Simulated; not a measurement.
## K4CaW3O12 — 17O NMR of the central transition

Cell: a Materials Project structure (computed, not necessarily an observed phase), taken as it stands.

Space group Im-3m (No. 229); a = 8.2065 Å.

```
site  Wyckoff  site symmetry       x       y       z
   K       8c           .-3m  0.2500  0.7500  0.2500
  Ca       2a           m-3m  0.0000  0.0000  0.0000
   W       6b         4/mm.m  0.0000  0.5000  0.0000
  O9      12d          -4m.2  0.5000  0.0000  0.2500
 O15      12e           4m.m  0.0000  0.0000  0.7259
```

One atom of each set is listed; the run and its k-mesh use a cell of 20 atoms with edges of 7.11, 7.11, 7.11 Å.

Computed with an electronic-structure code: DFT, r2SCAN, plane waves and PAW, scalar-relativistic, 500 eV cutoff, Γ-centred 4×4×4 k-points, Fermi–Dirac smearing 0.02 eV.

17O has I = 5/2 and Q = -25.58 mb (Pyykkö 2018); at 28.2 T its Larmor frequency is ν₀ = 162.8 MHz. Only the quadrupole interaction is simulated: positions count from each site's isotropic chemical shift, and J coupling is left out, as are shift anisotropy and dipolar coupling, which fast spinning averages.

Q: What does the 17O spectrum (fast magic-angle spinning) show for each site?

A: 

```
site                                                    first shell  C_Q (MHz)     η  P_Q (MHz)  δ_QIS (ppm)  breadth (kHz)
  O9                  2 W at 2.05 Å, angle 180°; also 4 K at 2.90 Å      -4.66  0.00       4.66        -4.92           1.72
 O15  1 W at 1.85 Å, 1 Ca at 2.25 Å, angle 180°; also 4 K at 2.91 Å       2.20  0.00       2.20        -1.10          0.382
```

δ_QIS = −(ν_Q²/30ν₀²)[I(I+1) − 3/4](1 + η²/3) × 10⁶ ppm with ν_Q = 3|C_Q|/[2I(2I−1)]; it falls as 1/B₀² in ppm, and the breadth as 1/B₀ in kHz.

An axis of threefold or higher order runs through O9 and O15, so V_zz lies along it and η is zero.

At this cell the r2SCAN pressure is -9 GPa, so with r2SCAN the cell would shrink if it were relaxed. The entry's cell may itself be off. The largest force is 1.3 eV/Å, so the atoms aren't at the calculated equilibrium and relaxing them would move these values. Without spin–orbit coupling the gradients at and beside W can be off by some per cent, at some sites by more.

Cost: the run behind this (20 atoms in its input) needed 55 s on one thread of Arm Neoverse V1. Launch command: `dft run input.yaml --threads 1 --pin off --max-ram 2560MiB --backend cpu --events-out ev --progress --plain --runs-dir out`. The host was shared with other jobs. The program was a development build.
